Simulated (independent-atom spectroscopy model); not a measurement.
## X-ray reflectivity of ZnSe / SiC

Model calculation of the specular X-ray reflectivity by Parratt recursion with Névot-Croce roughness and Henke factors; no beam divergence or background; θ is the grazing angle of incidence, not 2θ. Photon energy 8047.8 eV; layers from the top.

```
layer  density (g/cm³)  thickness (nm)  roughness of its top (nm)
 ZnSe             4.52            33.2                       0.94
  SiC             3.21       substrate                       0.78
```

| θ (°) | log₁₀ R |
| --- | --- |
| 0.08 | -0.01 |
| 0.11 | -0.01 |
| 0.14 | -0.02 |
| 0.17 | -0.02 |
| 0.2 | -0.03 |
| 0.23 | -0.04 |
| 0.26 | -0.06 |
| 0.29 | -0.27 |
| 0.32 | -1.04 |
| 0.35 | -1.06 |
| 0.38 | -1.57 |
| 0.41 | -1.70 |
| 0.44 | -1.71 |
| 0.47 | -2.06 |
| 0.5 | -2.32 |
| 0.53 | -2.23 |
| 0.56 | -2.35 |
| 0.59 | -2.70 |
| 0.62 | -2.82 |
| 0.65 | -2.73 |
| 0.68 | -2.85 |
| 0.71 | -3.19 |
| 0.74 | -3.30 |
| 0.77 | -3.19 |
| 0.8 | -3.28 |
| 0.83 | -3.60 |
| 0.86 | -3.76 |
| 0.89 | -3.63 |
| 0.92 | -3.67 |
| 0.95 | -3.97 |
| 0.98 | -4.22 |
| 1.01 | -4.08 |
| 1.04 | -4.06 |
| 1.07 | -4.30 |
| 1.1 | -4.64 |
| 1.13 | -4.55 |
| 1.16 | -4.46 |
| 1.19 | -4.63 |
| 1.22 | -5.02 |
| 1.25 | -5.05 |
| 1.28 | -4.88 |
| 1.31 | -4.97 |
| 1.34 | -5.33 |
| 1.37 | -5.57 |
| 1.4 | -5.35 |
| 1.43 | -5.33 |
| 1.46 | -5.63 |
| 1.49 | -6.05 |
| 1.52 | -5.87 |
| 1.55 | -5.74 |
| 1.58 | -5.93 |
| 1.61 | -6.43 |
| 1.64 | -6.46 |
| 1.67 | -6.20 |
| 1.7 | -6.27 |
| 1.73 | -6.71 |
| 1.76 | -7.10 |
| 1.79 | -6.73 |
| 1.82 | -6.67 |
| 1.85 | -6.98 |

The reflectivity stays below one half from 0.32° on. Away from its ends the grid shows 11 minima deeper than 0.02 in log₁₀ R, and log₁₀ R is -7.0 at 1.85°.
